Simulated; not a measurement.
Single point with r2SCAN, no spin polarisation. Cutoff 500 eV, PAW datasets, 5×5×5 Γ-centred k mesh, cold filling (width 0.0405 eV).

Computed maps in the lattice plane spanned by b (left to right, 7.10 Å, 22 points from zero) and c (bottom to top, 7.10 Å, 22 points from zero), 109° apart, at height 0.375 along a. The fields are smooth PAW ones with compensation charges, not the true ones near nuclei.

Valence density. Digits on a logarithmic scale: 0 up to 0.03 e/Å³, each further digit a factor of 1.6, 9 from 1.3 e/Å³ up:
```
5543223578888864334455
6653223568888653334566
7654334567776532245677
8754345666554322346788
7654577876432212356788
6556899987432112356787
5457999997432222356676
4468999997433233455555
3479999986433345555443
3579999864344567776433
4568888643345688886433
5556665433345789986545
6654444433346899976566
7654344443346788866677
8654445443335677656788
7654455543334555456788
6544455543344544456787
5434455444456654456676
4334454445678765445555
3333444456888876444444
3333333468877886433444
4433333578847875433444
```

Task: The cell is La$_{3}$S$_{4}$. Which atoms lie within 0.2 Å of this plane, and where (fractions of b and c)?

Result: La at (0.25, 0.62), S at (0.50, 0.00). The whole cell:
```
La S
1.0
    -4.09914    4.09914    4.09914
     4.09914   -4.09914    4.09914
     4.09914    4.09914   -4.09914
La S
6 8
Direct
  0.25000 0.62500 0.37500
  0.37500 0.25000 0.62500
  0.75000 0.87500 0.12500
  0.12500 0.75000 0.87500
  0.62500 0.37500 0.25000
  0.87500 0.12500 0.75000
  0.14780 0.14780 0.14780
  0.85220 0.50000 0.00000
  0.50000 0.00000 0.35220
  0.00000 0.85220 0.50000
  0.35220 0.50000 0.00000
  0.64780 0.64780 0.64780
  0.00000 0.35220 0.50000
  0.50000 0.00000 0.85220
```

Origin: a known structure type with other elements, at an estimated volume, so it need not be a known compound. Caveats: many states at the Fermi level without spin polarisation, so a magnetic state may lie lower; atoms or cell far from equilibrium; f levels without a U or exact exchange are poorly placed.

The run behind this (14 atoms in its input) needed 2.5 min of wall time on one thread (processor not recorded). The program was a development build.
